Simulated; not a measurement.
SiBCN in space group P3m1 (No. 156; B on 1b, Si on 1c, C on 1b, N on 1c) at seven volumes, plane-wave PAW PBEsol, shape and atoms relaxed at each. One row is withheld.

```
V (Å³/atom)  P (GPa)
-----------  -------
7.478          29.73
7.725          18.36
7.971              ?
8.218           0.01
8.464          -7.37
8.711         -13.76
8.957         -19.29
```

Question: Fit the shown pressures and predict the withheld one.

Answer: P = (3/2)B₀(x^(7/2) − x^(5/2))[1 + (3/4)(B′ − 4)(x − 1)] with x = (V₀/V)^(2/3). Least squares on the six rows gives V₀ = 8.218 Å³/atom, B₀ = 264 GPa, B′ = 3.77. At V = 7.971, x = 1.0206 and P = 8.53 GPa. The run itself gave 8.53 GPa.

The start of the workflow was typed in or built on a structure type; neither database checked (COD, Materials Project) lists it. Whether it is the stable phase at ambient conditions was not checked. The PBEsol relaxation kept the symmetry of its start; phonons on a q-mesh show no instability. The volume moved by -19 % from the start of the relaxation.

Potentials: the earlier of the program's two PAW sets. The files were generated under PBE; for other functionals the program regenerates the frozen cores, and for LDA and PBEsol the local potential too.
